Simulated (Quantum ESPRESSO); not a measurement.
# MgZn$_{3}$S$_{4}$ (changed cell): field gradients at the nuclei

```
CELL_PARAMETERS angstrom
      5.45480     0.00000     0.00000
      0.00000     5.45480     0.00000
      0.00000     0.00000     5.45480
ATOMIC_POSITIONS crystal
  Mg 0.50000 0.50000 0.50000
  Zn 0.00000 0.00000 0.50000
  Zn 0.50000 0.00000 0.00000
  Zn 0.00000 0.50000 0.00000
  S  0.75210 0.75210 0.24790
  S  0.75210 0.24790 0.75210
  S  0.24790 0.24790 0.24790
  S  0.24790 0.75210 0.75210
```
The cell was made here from a computed Materials Project entry: S5 and its equivalents moved by 0.04 Å along (-0.58, -0.58, 0.58), space group kept. The parent is MgZn3S4 in P-43m; whether this form has been observed was not checked. Stability against distortions was not tested.

Principal values are ordered |Vxx| ≤ |Vyy| ≤ |Vzz|, η = (Vxx − Vyy)/Vzz, and C_Q = eQVzz/h is given by its size. Cores are frozen. Against all-electron runs on small test molecules, this scheme's |Vzz| missed by +4 % on Zn, −3 % on S.

Quadrupole moments taken as inputs (sizes, barn, from the tables of PySCF and pymatgen): ²⁵Mg 0.199, ⁶⁷Zn 0.15, ³³S 0.0678.

Problem. What do the calculations give at each independent site (field gradients by a PBE PAW density (pw.x of a modified build of Quantum ESPRESSO, JTH datasets) with the all-electron reconstruction of Petrilli and co-workers, 20 Ha, k-mesh 4×4×4 through Γ)?

Solution. 
```json
[
 {"site": "Mg (atom 1)", "site symmetry": "-43m", "Vzz (10²¹ V/m²)": "0", "η_Q": "–", "∣C_Q∣ (MHz)": "0 (²⁵Mg)"},
 {"site": "Zn (atoms 2, 3, 4)", "site symmetry": "-42m", "Vzz (10²¹ V/m²)": "-0.33", "η_Q": "0.00", "∣C_Q∣ (MHz)": "1.21 (⁶⁷Zn)"},
 {"site": "S (atoms 5, 6, 7, 8)", "site symmetry": "3m", "Vzz (10²¹ V/m²)": "-4.76", "η_Q": "0.00", "∣C_Q∣ (MHz)": "7.80 (³³S)"}
]
```
